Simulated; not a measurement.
### Question
GaSe in space group P6_3mc (No. 186; Pearson symbol hP16) is relaxed with the unnamed program at the LDA level (PAW). What lattice parameters of the conventional cell result?

### Answer
a = 3.713 Å, c = 31.382 Å.

### Question
Give the free coordinates with the occupied sites.

### Answer
In one choice of origin and axes:

```csv
atom,site,symmetry,x,y,z
Ga,2b,3m.,0.3333,0.6667,0.2123
Ga,2a,3m.,0.0000,0.0000,0.0396
Ga,2b,3m.,0.3333,0.6667,0.2889
Ga,2a,3m.,0.0000,0.0000,0.4630
Se,2a,3m.,0.0000,0.0000,0.1753
Se,2b,3m.,0.3333,0.6667,0.4260
Se,2b,3m.,0.6667,0.3333,0.0766
Se,2a,3m.,0.0000,0.0000,0.3259
```

### Question
Is it a metal or does it have a gap at this level?

### Answer
A gap of 0.82 eV, direct.

The workflow started from a Materials Project entry (that database holds measured and hypothetical structures alike); the Crystallography Open Database files this formula in space group No. 186, but the cells were not matched. It is not the phase usual at ambient conditions (space group No. 194). The LDA relaxation kept the symmetry of its start; whether a distortion lowers the energy is not shown. A crystal of weakly bound layers computed without a dispersion correction: the cell and the soft elastic constants depend strongly on that. Scalar-relativistic: spin–orbit coupling is off unless named, which matters more the heavier the elements.

Potentials: the later of the program's two PAW sets.
